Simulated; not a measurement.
**Vacancy hop by nudged elastic band: Sr₂TaGaO₆**

Run with:

```bash
dft run input.yaml --threads 4 --pin off --max-ram 8192MiB --backend cpu --events-out ev --progress --plain --runs-dir out
```

The input file (plane waves):

```yaml
crystal:
  lattice:
    - [0.0, 5.655569, 3.5e-07]
    - [5.655569, 0.0, 3.5e-07]
    - [5.6555695, 5.6555695, -8.00842129]
  atoms:
    - { symbol: Sr, position: [0.7508216, 0.24547249, 0.24823454] }
    - { symbol: Sr, position: [0.24722784, 0.74572821, 0.25070471] }
    - { symbol: Ga, position: [0.00285539, -0.00742183, 3.249e-05] }
    - { symbol: Ta, position: [0.49917026, 0.50095992, -0.00047092] }
    - { symbol: O, position: [0.25461829, 0.25384074, 0.24283849] }
    - { symbol: O, position: [0.75024526, 0.7476565, 0.25180946] }
    - { symbol: O, position: [0.2280057, 0.2606329, 0.00129047] }
    - { symbol: O, position: [0.77085255, 0.73023495, 0.00016331] }
    - { symbol: O, position: [0.73304843, 0.24129972, -0.00317163] }
    - { symbol: Sr, position: [0.74654221, 0.24917308, 0.74969896] }
    - { symbol: Sr, position: [0.25937698, 0.75625397, 0.74645003] }
    - { symbol: Ga, position: [-0.00160087, 0.00957398, 0.50100991] }
    - { symbol: Ta, position: [0.50661617, 0.50218735, 0.49514574] }
    - { symbol: O, position: [0.25294781, 0.25506513, 0.74693385] }
    - { symbol: O, position: [0.75254701, 0.74423009, 0.75065118] }
    - { symbol: O, position: [0.24058911, 0.27226957, 0.49767963] }
    - { symbol: O, position: [0.26835749, 0.77135193, 0.49920098] }
    - { symbol: O, position: [0.76731408, 0.73543305, 0.4949219] }
    - { symbol: O, position: [0.73123701, 0.23159055, 0.50185235] }
kpoints:
  mp_grid: { grid: [3, 3, 2] }
magnetization:
  spin_polarized: false
scf:
  occupations: { method: gaussian, width: 0.1 }
hamiltonian:
  pseudopotentials: { kind: paw }
  xc: pbe
basis:
  ecutwfc: 420
neb:
  images: 3
  relax_end_points: true
  climbing: true
  f_tol: 0.05
  max_iterations: 40
  order_check: false
  final_atoms:
    - { symbol: Sr, position: [0.7508216, 0.24547249, 0.24823454] }
    - { symbol: Sr, position: [0.24722784, 0.74572821, 0.25070471] }
    - { symbol: Ga, position: [0.00285539, -0.00742183, 3.249e-05] }
    - { symbol: Ta, position: [0.49917026, 0.50095992, -0.00047092] }
    - { symbol: O, position: [0.25461829, 0.25384074, 0.24283849] }
    - { symbol: O, position: [0.75024526, 0.7476565, 0.25180946] }
    - { symbol: O, position: [0.2280057, 0.2606329, 0.00129047] }
    - { symbol: O, position: [0.77085255, 0.73023495, 0.00016331] }
    - { symbol: O, position: [0.73304843, 0.24129972, -0.00317163] }
    - { symbol: Sr, position: [0.74654221, 0.24917308, 0.74969896] }
    - { symbol: Sr, position: [0.25937698, 0.75625397, 0.74645003] }
    - { symbol: Ga, position: [-0.00160087, 0.00957398, 0.50100991] }
    - { symbol: Ta, position: [0.50661617, 0.50218735, 0.49514574] }
    - { symbol: O, position: [0.25294781, 0.25506513, 0.74693385] }
    - { symbol: O, position: [0.27562763, 0.772763, 0.99419523] }
    - { symbol: O, position: [0.24058911, 0.27226957, 0.49767963] }
    - { symbol: O, position: [0.26835749, 0.77135193, 0.49920098] }
    - { symbol: O, position: [0.76731408, 0.73543305, 0.4949219] }
    - { symbol: O, position: [0.73123701, 0.23159055, 0.50185235] }
```

Origin of the cell: a database entry, scaled a little.

The cell is 1×1×2 cells of Sr2TaGaO6 with one O taken out; atom 15 (O) hops into the empty site, 2.81 Å away before the end points are relaxed. All atoms were shaken by about 0.02 Å first.

Output (shortened):

```
SCF iter   1: F=—  HF=-47870.960622 eV  Δρ=3.01e-3  dr2=3.67e-2  defer=20
SCF iter   2: F=—  HF=-47870.957737 eV  Δρ=1.79e-3  dr2=1.51e-2  defer=27
SCF iter   3: F=—  HF=-47870.955329 eV  Δρ=1.76e-3  dr2=6.62e-3  defer=27
[… 3 lines left out …]
SCF iter   7: F=—  HF=-47870.953668 eV  Δρ=3.24e-5  dr2=2.28e-6  defer=29
SCF iter   8: F=—  HF=-47870.953668 eV  Δρ=9.09e-6  dr2=2.42e-7  defer=29
SCF iter   9: F=-47870.953668 eV  HF=-47870.953668 eV  Δρ=6.09e-6  dr2=8.95e-8
NEB iter   1: max|band force component| = 2.331e1 eV/Å  barrier→ = 8.1336 eV  barrier← = 8.0176 eV  Δτ_max = 0.2000 Å  (63 SCF iters)
NEB iter   2: max|band force component| = 4.311e0 eV/Å  barrier→ = 3.4136 eV  barrier← = 3.2976 eV  Δτ_max = 0.1986 Å  (29 SCF iters)
NEB iter   3: max|band force component| = 2.027e0 eV/Å  barrier→ = 2.5457 eV  barrier← = 2.4297 eV  Δτ_max = 0.0813 Å  (27 SCF iters)
NEB iter   4: max|band force component| = 1.201e0 eV/Å  barrier→ = 2.3745 eV  barrier← = 2.2585 eV  Δτ_max = 0.0591 Å  (24 SCF iters)
NEB iter   5: max|band force component| = 6.672e-1 eV/Å  barrier→ = 2.2707 eV  barrier← = 2.1547 eV  CI = image 2  Δτ_max = 0.0930 Å  (22 SCF iters)
NEB iter   6: max|band force component| = 2.889e-1 eV/Å  barrier→ = 2.2623 eV  barrier← = 2.1463 eV  CI = image 2  Δτ_max = 0.0490 Å  (22 SCF iters)
NEB iter   7: max|band force component| = 2.787e-1 eV/Å  barrier→ = 2.2529 eV  barrier← = 2.1369 eV  CI = image 2  Δτ_max = 0.0948 Å  (21 SCF iters)
NEB iter   8: max|band force component| = 2.064e-1 eV/Å  barrier→ = 2.2422 eV  barrier← = 2.1262 eV  CI = image 2  Δτ_max = 0.0452 Å  (23 SCF iters)
NEB iter   9: max|band force component| = 1.246e-1 eV/Å  barrier→ = 2.2358 eV  barrier← = 2.1198 eV  CI = image 2  Δτ_max = 0.0406 Å  (21 SCF iters)
NEB iter  10: max|band force component| = 1.174e-1 eV/Å  barrier→ = 2.2285 eV  barrier← = 2.1125 eV  CI = image 2  Δτ_max = 0.0203 Å  (21 SCF iters)
[… 4 lines left out …]
NEB iter  15: max|band force component| = 6.576e-2 eV/Å  barrier→ = 2.2161 eV  barrier← = 2.1001 eV  CI = image 2  Δτ_max = 0.0101 Å  (20 SCF iters)
NEB iter  16: max|band force component| = 5.642e-2 eV/Å  barrier→ = 2.2150 eV  barrier← = 2.0990 eV  CI = image 2  Δτ_max = 0.0102 Å  (18 SCF iters)
NEB iter  17: max|band force component| = 5.083e-2 eV/Å  barrier→ = 2.2141 eV  barrier← = 2.0981 eV  CI = image 2  Δτ_max = 0.0102 Å  (18 SCF iters)
NEB iter  18: max|band force component| = 4.407e-2 eV/Å  barrier→ = 2.2132 eV  barrier← = 2.0972 eV  CI = image 2  Δτ_max = 0.0102 Å  (18 SCF iters)
NEB iter  19: max|band force component| = 4.387e-2 eV/Å  barrier→ = 2.2125 eV  barrier← = 2.0965 eV  CI = image 2  Δτ_max = 0.0126 Å  (6 SCF iters)
NEB iter  20: max|band force component| = 4.508e-2 eV/Å  barrier→ = 2.2116 eV  barrier← = 2.0956 eV  CI = image 2  Δτ_max = 0.0128 Å  (6 SCF iters)
NEB iter  21: max|band force component| = 6.750e-2 eV/Å  barrier→ = 2.2108 eV  barrier← = 2.0949 eV  CI = image 2  Δτ_max = 0.0204 Å  (6 SCF iters)
NEB iter  22: max|band force component| = 7.581e-2 eV/Å  barrier→ = 2.2102 eV  barrier← = 2.0943 eV  CI = image 2  Δτ_max = 0.0102 Å  (19 SCF iters)
NEB iter  23: max|band force component| = 6.882e-2 eV/Å  barrier→ = 2.2098 eV  barrier← = 2.0939 eV  CI = image 2  Δτ_max = 0.0102 Å  (18 SCF iters)
NEB iter  24: max|band force component| = 4.315e-2 eV/Å  barrier→ = 2.2094 eV  barrier← = 2.0935 eV  CI = image 2  Δτ_max = 0.0000 Å  (18 SCF iters)
--- NEB band (5 images, 24 band iterations, 495 SCF iterations, 166 more in tests of the images' electronic states and relaxations of end points) ---
  forward barrier  = 2.209448 eV
  backward barrier = 2.093462 eV
  lagrangian_above_aufbau_ev (what the smearing adds, to first order; not taken off the barriers): saddle image -0.000026 eV, end points -0.000000 and -0.000000 eV
  climbing image's point = of an order that was not read
  energies are F+E_penalty+E_count in eV, relative to image 0
  image     s (Å)  Δ vs image 0  max|band force component| (eV/Å)
      0    0.0000      0.000000                                 —
      1    0.8798      0.535440                          4.315e-2
  *   2    1.7581      2.209448                          2.358e-2
      3    2.9636      0.172122                          3.797e-2
      4    4.1686      0.115986                                 —
```

The converged band:

| image | path over all atoms (Å) | ΔF (eV) | O x | y | z (Å) |
| --- | --- | --- | --- | --- | --- |
| 0 | 0.00 | 0.000 | 8.56 | 8.39 | -6.01 |
| 1 | 0.88 | 0.535 | 8.93 | 7.94 | -6.24 |
| 2 | 1.76 | 2.209 | 9.37 | 7.57 | -6.71 |
| 3 | 2.96 | 0.172 | 9.84 | 7.17 | -7.54 |
| 4 | 4.17 | 0.116 | 9.91 | 7.12 | -8.05 |

Highest image (2), forces in eV/Å:

```xyz
19
Lattice="0.000 5.656 0.000 5.656 0.000 0.000 5.656 5.656 -8.008" Properties=species:S:1:pos:R:3:forces:R:3 pbc="T T T" image=2
Sr    2.772    5.646   -2.062    0.004   -0.006    0.011
Sr    5.659    2.922   -2.078   -0.009    0.007    0.010
Ga   -0.051    0.063   -0.015   -0.008   -0.010    0.001
Ta    2.807    2.855   -0.050   -0.001    0.015    0.001
O     3.028    2.934   -2.004    0.000   -0.003   -0.007
O     5.492    5.487   -2.017    0.002    0.002   -0.003
O     1.526    1.354   -0.221    0.000    0.006   -0.005
O     4.115    4.337    0.191    0.007    0.001    0.004
O     1.315    4.139    0.042    0.007   -0.003    0.002
Sr    5.707    8.583   -5.992   -0.006    0.003   -0.009
Sr    8.406    5.575   -5.956    0.005   -0.005   -0.009
Ga    2.814    2.826   -4.035   -0.002    0.001   -0.003
Ta    5.599    5.700   -4.030   -0.024   -0.011   -0.002
O     5.843    5.754   -5.986    0.004    0.004    0.007
O     9.374    7.568   -6.714   -0.001   -0.003   -0.004
O     4.374    4.101   -4.220    0.004    0.006   -0.001
O     7.166    4.395   -3.924    0.000   -0.003    0.002
O     6.867    7.214   -3.817    0.007   -0.004    0.004
O     4.037    6.879   -3.945    0.010    0.003    0.002
```

Barrier of this path: 2.21 eV forwards, 2.09 eV backwards, after 24 band iterations.

Caveats: no moments, though an odd count or open d shells may carry them; no spin-orbit coupling, though heavy elements are present; the k mesh is coarse if the cell is a metal; a small cell with a neutral vacancy and no spin, whose shape can make like sites unlike; the cell is held at a rescaled volume, and strain moves barriers; the hop was drawn among near neighbours and need not be the easiest path; few images and a loose tolerance, and neither the top nor the ends were tested for their order.

It ran for 7.3 min on 4 threads of Intel(R) Xeon(R) 6975P-C (Granite Rapids), with other jobs on the host, peak memory 1.7 GiB, from the program's own first density.
